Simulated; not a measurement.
**Question.** HfSi in space group Pnma (No. 62; Hf on 4c, Si on 4c) is relaxed with the unnamed program at the r²SCAN level (PAW). What lattice parameters of the conventional cell result?

**Answer.** a = 6.862 Å, b = 3.775 Å, c = 5.226 Å.

**Question.** Give the free coordinates with the occupied sites.

**Answer.** In one choice of origin and axes:

```csv
atom,site,symmetry,x,y,z
Hf,4c,.m.,0.1755,0.2500,0.1261
Si,4c,.m.,0.0430,0.2500,0.6390
```

**Question.** Is it a metal or does it have a gap at this level?

**Answer.** No gap at this level.

The workflow started from a Materials Project entry (that database holds measured and hypothetical structures alike); the Crystallography Open Database files this formula in space group No. 62, but the cells were not matched. Whether it is the stable phase at ambient conditions was not checked. The cell was relaxed with r²SCAN under the symmetry of its start; its stability against distortions is not shown here. No spin polarisation was allowed. Scalar-relativistic: spin–orbit coupling is off unless named, which matters more the heavier the elements.

Potentials: the later of the program's two PAW sets.
